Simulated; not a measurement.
Task: Write an input for a single-point calculation of RaSi with PBE (scalar-relativistic), a cutoff of 600 eV (density cutoff 5 times that), a Γ-centred 4×4×4 mesh and Gaussian smearing of 0.05 eV, without spin polarisation. Forces, stress and eigenvalues are wanted. The structure:
```
CELL_PARAMETERS angstrom
4.4447229456 0.0000000000 0.0000000000
0.0000000000 4.4447229456 0.0000000000
0.0000000000 0.0000000000 4.4447229456
ATOMIC_POSITIONS crystal
Ra 0.0000000000 0.0000000000 0.0000000000
Si 0.5000000000 0.5000000000 0.5000000000
```

Result: 
```yaml
crystal:
  lattice:
    - [4.4447229456, 0.0, 0.0]
    - [0.0, 4.4447229456, 0.0]
    - [0.0, 0.0, 4.4447229456]
  atoms:
    - { symbol: Ra, position: [0.0, 0.0, 0.0] }
    - { symbol: Si, position: [0.5, 0.5, 0.5] }
basis:
  ecutwfc: 600
  ecutrho_ratio: 5
kpoints:
  mp_grid: { grid: [4, 4, 4] }
hamiltonian:
  xc: pbe
scf:
  occupations: { method: gaussian, width: 0.05 }
output:
  forces: true
  stress: true
  eigenvalues: true
```

Launched as:
```sh
dft run input.yaml --threads 2 --pin off --max-ram 3072MiB --backend cpu --events-out ev --progress --plain --runs-dir out
```

Run as written, it has 24 valence electrons, 2945 plane waves at Γ, 48 symmetry operations and 10 irreducible k-points; it took 6 SCF iterations in all. It took about 2.7 core-seconds on a shared host.

This is a trial structure made by placing the elements on a prototype's sites, so it needn't be the stable form.
